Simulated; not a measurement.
Data:

Yb₃SnO:
```yaml
crystal:
  lattice:
    - [4.75895, 0.00000, 0.00000]
    - [0.00000, 4.75895, 0.00000]
    - [0.00000, 0.00000, 4.75895]
  atoms:
    - { symbol: Sn, position: [0.00000, 0.00000, 0.00000] }
    - { symbol: O, position: [0.50000, 0.50000, 0.50000] }
    - { symbol: Yb, position: [0.00000, 0.50000, 0.50000] }
    - { symbol: Yb, position: [0.50000, 0.00000, 0.50000] }
    - { symbol: Yb, position: [0.50000, 0.50000, 0.00000] }
```

This is the r²SCAN-relaxed structure.

Question: All from DFT-r²SCAN with PAW potentials, unless another level is named. Give the electronic character.

Answer: metallic (no gap).

Question: What about the formation energy from the elements (no fitted shifts)?

Answer: -1.77 eV/atom.

Question: Predict the density of states at the Fermi level.

Answer: 0.14 states/eV per atom (mean over ±0.08 eV).

Space group Pm-3m (anti-perovskite). The workflow started from an entry of the Crystallography Open Database (COD). Its standing as an ambient phase is unchecked. The r²SCAN relaxation kept the symmetry of its start; its stability against distortions is not shown here. The workflow began spin-polarised and lost its moments. The 4f shell is in the valence. No Hubbard U is applied. The compound may be a true metal, but semilocal functionals without U, or a wrong spin order, can also close a gap. The references are the lowest solids computed at this level, not always the standard phases (solids in place of the gases). Spin–orbit coupling is left out wherever it is not named.

Potentials: the later of the program's two PAW sets.
